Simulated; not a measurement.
Ti₂SiB₂ (P-6m2), relaxed with PBEsol (plane waves, PAW): a = b = 2.988 Å, c = 7.180 Å, α = β = 90.00°, γ = 120.00°.

| Property | Value |
|---|---|
| ΔH_f (eV/atom) | -0.93 |
| B₀ by P(V) fit (GPa) | 192 |

Problem. The same phase is relaxed and computed with PBE in the same code. What are the cell and these values now?

Solution. a = 3.0090 Å, b = 3.0090 Å, c = 7.2507 Å, α = 90.00°, β = 90.00°, γ = 120.00°.

- ΔH_f (eV/atom): -0.87
- B₀ by P(V) fit (GPa): 181

Typed or built starts, not in the databases checked: Ti2SiB2, P-6m2 (Ti on 2h, Si on 1a, B on 1b, B on 1f). All cells were relaxed under the symmetry of their starts (and spin orders); stability against distortions was not tested throughout. Named crystals with no word on spin ran without spin polarisation.

Potentials: the earlier of the program's two PAW sets. The files were generated under PBE; for other functionals the program regenerates the frozen cores, and for LDA and PBEsol the local potential too.

The program is a plane-wave DFT code.

Formation energies count from the lowest solids of the elements computed at the same level, not from gases.
